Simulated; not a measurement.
## Relaxation: BaCrSO

input.yaml:

```yaml
crystal:
  lattice:
    - [3.93188582, 0.0, 0.0]
    - [1.96594241, -6.37836008, 0.0]
    - [0.0, 0.0, -6.07115577]
  atoms:
    - { symbol: Ba, position: [0.39205, 0.2159, 0.75] }
    - { symbol: Ba, position: [0.60795, 0.7841, 0.25] }
    - { symbol: Cr, position: [0.09778, 0.80444, 0.75] }
    - { symbol: Cr, position: [0.90222, 0.19556, 0.25] }
    - { symbol: S, position: [0.69394, 0.61212, 0.75] }
    - { symbol: S, position: [0.30606, 0.38788, 0.25] }
    - { symbol: O, position: [0.0, 0.0, 0.0] }
    - { symbol: O, position: [0.0, 0.0, 0.5] }
  symmetry: { detect: false, time_reversal: true }
kpoints:
  mp_grid: { grid: [5, 5, 3], shift: [0, 0, 0] }
magnetization:
  spin_polarized: true
scf:
  occupations: { method: cold, width: 0.0209 }
  lower_state_search: "off"
hamiltonian:
  pseudopotentials: { kind: paw }
  xc: r2scan
basis:
  ecutwfc: 500
  fft_grid_basis: typed
relax:
  max_steps: 40
  cell: { p_target: 0.0 }
  f_tol: 0.03
output:
  forces: true
  stress: true
  eigenvalues: true
  bader: true
  populations: true
  elf: true
  write_potential: true
  volumetric_format: npy
  dos:
    e_range: [-12, 8]
    de: 0.05
    projected: { site_lists: { Ba: [Ba], Cr: [Cr], O: [O], S: [S] } }
checkpoint:
  read: saved_state
```

Run with:

```bash
dft run input.yaml --threads 2 --pin off --max-ram 4096MiB --backend cpu --events-out ev --progress --plain --runs-dir out
```

Origin of the cell: a known structure type with other elements, at an estimated volume, so it need not be a known compound.

The saved state is a converged single point of the same cell, with its larger moments on Cr3 up, Cr4 up.

The program first moved the atoms by about 0.01 Å at random, to leave a saddle point that the symmetry would hold.

Excerpt of the output:

```
SCF iter   1: F=—  HF=-21652.916391 eV  Δρ=3.71e-3  dr2=2.07e-3  dr2_τ=5.82e-3  dr2_m=1.19e-2  M=8.000 μB ∫|m|=8.297 μB
SCF iter   2: F=—  HF=-21653.271747 eV  S|Δr|=    0.00e0  Δρ=2.72e-3  dr2=8.98e-4  dr2_τ=2.93e-3  dr2_m=6.39e-3  M=8.000 μB ∫|m|=8.294 μB  defer=6
SCF iter   3: F=—  HF=-21653.349831 eV  S|Δr|=    0.00e0  Δρ=7.11e-4  dr2=1.55e-3  dr2_τ=3.67e-5  dr2_m=8.70e-5  M=8.000 μB ∫|m|=8.291 μB  defer=5
SCF iter   4: F=—  HF=-21653.350006 eV  S|Δr|=    0.00e0  Δρ=1.24e-4  dr2=4.88e-5  dr2_τ=7.04e-6  dr2_m=1.16e-5  M=8.000 μB ∫|m|=8.293 μB  defer=5
SCF iter   5: F=—  HF=-21653.350273 eV  S|Δr|=    0.00e0  Δρ=7.48e-5  dr2=2.20e-5  dr2_τ=1.15e-6  dr2_m=3.97e-6  M=8.000 μB ∫|m|=8.293 μB  defer=5
SCF iter   6: F=—  HF=-21653.350316 eV  S|Δr|=    0.00e0  Δρ=3.68e-5  dr2=3.31e-6  dr2_τ=1.22e-7  dr2_m=3.37e-7  M=8.000 μB ∫|m|=8.294 μB  defer=5
SCF iter   7: F=—  HF=-21653.350316 eV  S|Δr|=    0.00e0  Δρ=1.84e-5  dr2=9.23e-7  dr2_τ=1.33e-8  dr2_m=1.06e-7  M=8.000 μB ∫|m|=8.295 μB  defer=5
SCF iter   8: F=—  HF=-21653.350316 eV  S|Δr|=    0.00e0  Δρ=4.00e-5  dr2=4.48e-6  dr2_τ=3.81e-8  dr2_m=4.96e-7  M=8.000 μB ∫|m|=8.295 μB  defer=5  recentre
SCF iter   9: F=—  HF=-21653.350316 eV  S|Δr|=    0.00e0  Δρ=1.02e-5  dr2=2.88e-7  dr2_τ=3.83e-9  dr2_m=3.32e-8  M=8.000 μB ∫|m|=8.295 μB  defer=5
SCF iter  10: F=-21653.350316 eV  HF=-21653.350316 eV  S|Δr|=    0.00e0  Δρ=2.18e-6  dr2=9.30e-9  dr2_τ=1.86e-10  dr2_m=2.14e-9  M=8.000 μB ∫|m|=8.295 μB
relax step   1: F+E_penalty+E_count = -21653.354093 eV  Δ(F+E_penalty+E_count) = +0.000e0 eV  max|allowed force component| = 3.504e-1 eV/Å  Δτ_max = 0.0000 Å  P = +4.503 GPa  Ω = 152.258 Å³ […]
relax step   2: F+E_penalty+E_count = -21653.452728 eV  Δ(F+E_penalty+E_count) = -9.864e-2 eV  max|allowed force component| = 5.873e-1 eV/Å  Δτ_max = 0.1719 Å  P = -0.926 GPa  Ω = 164.995 Å³ […]
relax step   3: F+E_penalty+E_count = -21653.561128 eV  Δ(F+E_penalty+E_count) = -1.084e-1 eV  max|allowed force component| = 3.362e-1 eV/Å  Δτ_max = 0.1213 Å  P = -0.886 GPa  Ω = 162.626 Å³ […]
relax step   4: F+E_penalty+E_count = -21653.580803 eV  Δ(F+E_penalty+E_count) = -1.967e-2 eV  max|allowed force component| = 1.154e-1 eV/Å  Δτ_max = 0.0265 Å  P = -0.239 GPa  Ω = 161.559 Å³ […]
relax step   5: F+E_penalty+E_count = -21653.584082 eV  Δ(F+E_penalty+E_count) = -3.279e-3 eV  max|allowed force component| = 2.765e-2 eV/Å  Δτ_max = 0.0185 Å  P = +0.028 GPa  Ω = 161.475 Å³ […]
relax step   6: F+E_penalty+E_count = -21653.584432 eV  Δ(F+E_penalty+E_count) = -3.493e-4 eV  max|allowed force component| = 3.273e-3 eV/Å  Δτ_max = 0.0100 Å  P = +0.011 GPa  Ω = 161.627 Å³ […]
relax step   7: F+E_penalty+E_count = -21653.587390 eV  Δ(F+E_penalty+E_count) = -2.958e-3 eV  max|allowed force component| = 3.056e-3 eV/Å  Δτ_max = 0.0000 Å  P = +0.018 GPa  Ω = 161.627 Å³  stress off target by 2.85e-2 GPa […]
WARN: the relaxation ended near the 8 symmetry operations of its rattled start. A stable structure does so, and so can a saddle point along a move or strain that wasn't checked. `relax.random […]
SCF 8 converged in 9 iterations: F = -21653.587390 eV  dr2 = 5.33e-11
basis re-selected at this cell: Δ(F+E_penalty+E_count) = -2.958e-3 eV, ΔP = +0.007 GPa vs the last step (what re-selecting the basis moved, of the pressure what is left beyond the Pulay corre […]
SCF converged after 9 iterations
Stability not checked: this state was not tested for a lower state beside it, because cold or Methfessel-Paxton smearing, or corrected tetrahedra, fill the levels in a way that the test cannot read (fill_not_monotonic; […]
Magnetization: 8.0000 μB (40.0000 up, 32.0000 down)
Absolute magnetization: 8.3328 μB (∫|ρ↑−ρ↓|, with the PAW one-centre terms)
Spin contamination: 0.1101 ħ² per cell (⟨S²⟩ above its minimum at these occupations)
Per-site moments (μB) at R_I (Å): [(0.031876, 1.221457), (0.031885, 1.221520), (2.885537, 0.807163), (2.884967, 0.807091), (-0.008617, 0.983359), (-0.008606, 0.983331), (0.008307, 0.807091), (0.008297, 0.807163)]
Free energy (F): -21653.587390 eV
Harris-Foulkes:  -21653.587390 eV  (|F-HF|=2.55e-11)
Internal energy: -21653.587731 eV  (E = F + TS)
E sigma→0 (E₀):  -21653.587503 eV
Entropy (-TS):   0.000341 eV (0.043 meV/atom)
Fermi energy:    10.220650 eV
--- Per-component energies (eV) ---
  E_band       = -626.520294
  E_kinetic    = 1590.721293
  E_local      = -6011.893388  (includes V_loc(G=0)·N_el)
  E_nonlocal   = 434.860230
  E_hartree    = 2528.438326
  E_xc         = -919.868585
  E_vxc        = -1095.663561  (∫ρ·V_xc dr)
  E_paw        = -14457.850314  (= ΣΔE_a)
  E_vpaw       = -663.741277  (= ΣTr[D̂ρ^β])
  E_aug_tail   = 0.002525  (compensation charges beyond the density's cutoff)
  E_vtau       = 62.317395  (kinetic-family band-sum trace: ∫τ·v_τ [+ j·A + Jᵃ·Aᵃ] dr)
  E_ewald      = -4817.310579
  E_core_change = -0.687238  (= ΣΔE_core)
  E_smearing   = 0.000341  (= −TS)
  Σ components = -21653.587390   (vs F -21653.587390, Δ=0.00e0)
--- Forces (eV/Å), atoms counted from 1 ---
  atom   1  Ba     0.000018     0.002763    -0.000203
  atom   2  Ba     0.000073    -0.002830    -0.000115
  atom   3  Cr     0.000060     0.002945    -0.000942
  atom   4  Cr     0.000027    -0.003056    -0.000769
  atom   5  S     -0.000017    -0.001128    -0.000112
  atom   6  S     -0.000000     0.000524    -0.000057
  atom   7  O     -0.000043     0.000924     0.001530
  atom   8  O     -0.000117    -0.000143     0.000678
  max |Σ_I F_I| component: 9.80e-6 eV/Å
--- Stress (GPa, compression-positive) ---
        0.028372      -0.000114      -0.000011
       -0.000114      -0.004216       0.000093
       -0.000011       0.000093       0.028461
  P = ⅓ Tr σ = 0.0175 GPa (0.175 kbar)
--- Relaxed structure (6 steps of the walk, 6 accepted, 1 SCFs on fresh bases) ---
  F+E_penalty+E_count = -21653.587390 eV   max|allowed force component| = 3.056e-3 eV/Å   (the final SCF, on the basis selected at the relaxed cell)
  cell:  # Å, volume = 161.6274 Å³
    - [4.232768, 4.664e-6, 8.383e-7]
    - [2.116376, -6.222534, 7.551e-5]
    - [-1.294e-6, 7.148e-5, -6.136534]
  atoms:
    - { symbol: Ba, position: [0.388089, 0.223110, 0.749684] }
    - { symbol: Ba, position: [0.611879, 0.775517, 0.249678] }
    - { symbol: Cr, position: [0.097592, 0.804105, 0.749710] }
    - { symbol: Cr, position: [0.902383, 0.194524, 0.249721] }
    - { symbol: S, position: [0.685760, 0.627773, 0.749675] }
    - { symbol: S, position: [0.314230, 0.370831, 0.249682] }
    - { symbol: O, position: [9.388e-6, -0.000724, -0.000209] }
    - { symbol: O, position: [-3.081e-5, -0.000608, 0.499785] }
--- Löwdin populations: 8 sites ---
  site symbol       q [e]    m [muB]
     0     Ba      8.2868     0.0252
     1     Ba      8.2868     0.0252
     2     Cr     13.2165     3.7409
     3     Cr     13.2164     3.7402
     4      S      6.9690     0.0083
     5      S      6.9689     0.0083
     6      O      7.0462     0.0376
     7      O      7.0462     0.0376
  spilling = 0.013378 (of n_electrons = 72.000000)
--- Bader charges: 8 sites ---
  site symbol  charge [e]  shift [e]    m [muB]
     0     Ba      1.4815     0.0000     0.0868
     1     Ba      1.4815     0.0000     0.0868
     2     Cr      1.2328     0.0001     3.6269
     3     Cr      1.2330     0.0001     3.6263
     4      S     -1.3564     0.0006     0.1819
     5      S     -1.3563     0.0006     0.1819
     6      O     -1.3581     0.0005     0.1047
     7      O     -1.3581     0.0005     0.1047
  estimated error of the sums over rays = 5.2e-4 e
```

The starting structure.

Space group Cmcm (No. 63); the run's cell has a = 3.932 Å, b = 6.674 Å, c = 6.071 Å, α = 90.00°, β = 90.00°, γ = 72.87°. Shortest distances: Cr–O 1.96 Å, Cr–S 2.32 Å, Ba–O 2.84 Å, O–O 3.04 Å, Ba–S 3.20 Å, Ba–Cr 3.28 Å.

After:

Space group Cmcm (No. 63); the run's cell has a = 4.233 Å, b = 6.573 Å, c = 6.137 Å, α = 90.00°, β = 90.00°, γ = 71.22°. Shortest distances: Cr–O 1.96 Å, Cr–S 2.38 Å, Ba–O 2.96 Å, O–O 3.07 Å, Ba–S 3.20 Å, Ba–Cr 3.36 Å.

```
Free energy lowered by                                                                 : 29.2 meV/atom
Volume change                                                                          : 6.15 %
Final pressure                                                                         : 0.02 GPa
Relaxation steps listed                                                                : 7
Formation energy (elements under the same functional, gases as molecules, uncorrected) : -1.955 eV/atom
Gap on the mesh                                                                        : none (metal)
Site moments at the end (small spheres, which read low)                                : Cr3 +2.9, Cr4 +2.9 μB
Total moment                                                                           : 8.00 μB
```

Caveats: the displaced walk ended near the symmetry of the start; the k mesh is coarse if the cell is a metal; the program displaced the start to leave a saddle point.

It ran for 7.1 min on 2 threads of Intel(R) Xeon(R) Platinum 8488C (Sapphire Rapids), with other jobs on the host, peak memory 1.2 GiB, from a saved density.
